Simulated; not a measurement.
Rb (bcc (W type)), relaxed and computed with several functionals (plane waves, PAW).

```tsv
functional	a (Å)
PBEsol	5.573
r²SCAN	5.748
LDA	5.371
r²SCAN+D4	5.723
PBE	5.671
PBE+D3(BJ)	5.558
```

All cells were relaxed under the symmetry of their starts (and spin orders); stability against distortions was not tested throughout. Spin–orbit coupling is left out wherever it is not named.

Potentials: the earlier of the program's two PAW sets. The files were generated under PBE; for other functionals the program regenerates the frozen cores, and for LDA and PBEsol the local potential too.

The program is a plane-wave DFT code.
